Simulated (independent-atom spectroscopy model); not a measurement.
Ca₂AlCoO₅: ion backscattering

Material: Ca₂AlCoO₅, density 3.773 g/cm³ (from a DFT-relaxed cell). Simulated ion backscattering from a thin film (Rutherford cross sections with L'Ecuyer screening, mean atomic weights, no energy loss or resonances); ideal resolution, and atoms about as light as the ion give no peak.

Input settings:

```yaml
task: "rbs"
elements: ["Ca", "Al", "Co", "O"]
counts: [2, 1, 1, 5]
density: 3.773   # g/cm^3
ion: "He"
ion_energy: 2.0   # MeV
scattering_angle: 170   # deg
```

Conditions: 2 MeV ⁴He ions, scattering angle 170°.

| energy (keV) | assignment | relative intensity | kinematic factor | cross section (b/sr) |
| --- | --- | --- | --- | --- |
| 725 | O | 36.0 | 0.3625 | 0.0741 |
| 1105 | Al | 20.6 | 0.5525 | 0.212 |
| 1344 | Ca | 100.0 | 0.6718 | 0.515 |
| 1527 | Co | 92.0 | 0.7634 | 0.947 |

Question: How do the shares of the listed intensity compare with the atomic fractions?

Answer: Ca: 40.2 % of the intensity, 22.2 % of the atoms; Co: 37.0 % of the intensity, 11.1 % of the atoms; O: 14.5 % of the intensity, 55.6 % of the atoms; Al: 8.3 % of the intensity, 11.1 % of the atoms. The Rutherford cross section grows roughly as Z².
